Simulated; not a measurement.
## BH: input and output

Input file of the program:

```yaml
crystal:
  lattice:
    - [3.175963, 0.0, 0.0]
    - [-1.587981, 2.750467, 0.0]
    - [0.0, 0.0, 4.477859]
  atoms:
    - { symbol: B, position: [0.3333, 0.6667, 0.075] }
    - { symbol: B, position: [0.6667, 0.3333, 0.925] }
    - { symbol: H, position: [0.3333, 0.6667, 0.337963] }
    - { symbol: H, position: [0.6667, 0.3333, 0.662037] }
  symmetry: { tolerance: 0.0003 }
kpoints:
  mp_grid: { grid: [12, 12, 8], shift: [0, 0, 0] }
  band_path:
    path:
      - [0.0, 0.0, 0.0]
      - [0.5, 2.9e-07, 0.0]
      - [0.33333333, 0.33333363, 0.0]
      - [0.0, 0.0, 0.0]
      - [0.0, 0.0, 0.5]
      - [0.5, 2.9e-07, 0.5]
      - [0.33333333, 0.33333363, 0.5]
      - [0.0, 0.0, 0.5]
    npoints: 7
magnetization:
  spin_polarized: false
scf:
  occupations: { method: fermi_dirac }
  lower_state_search: "off"
  max_iter: 200
hamiltonian:
  pseudopotentials: { kind: paw }
  xc: r2scan
basis:
  ecutwfc: 500
  fft_grid_basis: typed
output:
  forces: true
  stress: true
  eigenvalues: true
  bader: true
  populations: true
  elf: true
  write_potential: true
  volumetric_format: npy
  dos:
    e_range: [-12, 8]
    de: 0.05
    projected: { site_lists: { B: [B], H: [H] } }
checkpoint:
  read: saved_state
```

The saved state is an earlier solution for the same cell, perhaps on another mesh. 

Parts of the output:

```
Free energy (F): -341.8407 eV
Harris-Foulkes:  -341.8407 eV  (|F-HF|=3.12e-9)
Internal energy: -341.8103 eV  (E = F + TS)
E sigma→0 (E₀):  -341.8255 eV
Entropy (-TS):   -0.0304 eV (-7.599 meV/atom)
Fermi energy:    -0.2934 eV
--- Forces (eV/Å), atoms counted from 1 ---
  atom   1  B      0.0000     0.0000     1.1420
  atom   2  B      0.0000     0.0000    -1.1420
  atom   3  H      0.0000     0.0000     0.6601
  atom   4  H      0.0000     0.0000    -0.6601
--- Stress (GPa, compression-positive) ---
      -20.1682       0.0000       0.0000
        0.0000     -20.1682       0.0000
        0.0000       0.0000      11.8579
  P = ⅓ Tr σ = -9.4929 GPa (-94.929 kbar)
--- Bader charges: 4 sites ---
  site symbol  charge [e]  shift [e]
     0      B      0.6314     0.0000
     1      B      0.6315     0.0000
     2      H     -0.6315     0.0000
     3      H     -0.6315     0.0000
```

Total energies depend on the potentials used, so only differences within one code and one set of settings carry meaning.

Origin: a known structure type with other elements, at an estimated volume, so it need not be a known compound.

The run behind this (4 atoms in its input) took 45 s of wall time on one thread (processor not recorded). The program was a development build.
